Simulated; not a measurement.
LuPd3:
```
LuPd3
1.0
    4.08897     0.00000     0.00000
    0.00000     4.08897     0.00000
    0.00000     0.00000     4.08897
Lu Pd
1 3
Cartesian
  0.00000   0.00000   0.00000
  2.04448   0.00000   2.04448
  0.00000   2.04448   2.04448
  2.04448   2.04448   0.00000
```

Relaxed with PBE. Special points in fractions of this cell's reciprocal vectors: Γ (0.000, 0.000, 0.000); X (0.000, 0.500, 0.000); M (0.500, 0.500, 0.000); R (0.500, 0.500, 0.500).

Q: List the band energies nearest the Fermi level at these points for PBE in a plane-wave PAW code.

A: In eV from the Fermi level; about four levels below and three above (degenerate sets whole), none deeper than 8.9 eV; points with the same levels are listed once.

```csv
k,below,above
Γ,-2.13 -2.13 -2.13 -0.90 -0.90 -0.39,0.04 0.04 0.04
X,-1.50 -1.50 -1.41 -1.40 -0.76,0.04 2.59 2.59
M,-1.69 -1.69 -1.38 -1.22 -0.79,1.98 1.98 3.42 3.42
R,-1.80 -1.80 -0.27 -0.27 -0.27,0.98 1.52 1.52 1.52
```

Space group Pm-3m (Cu3Au type). The first step of the workflow began from a Materials Project structure, measured or hypothetical; the Crystallography Open Database files this formula in space group No. 221, but the cells were not matched. Its standing as an ambient phase is unchecked. The cell was relaxed with PBE under the symmetry of its start; its stability against distortions is not shown here. The run is not spin-polarised. Spin–orbit coupling is left out wherever it is not named.

Potentials: the later of the program's two PAW sets.
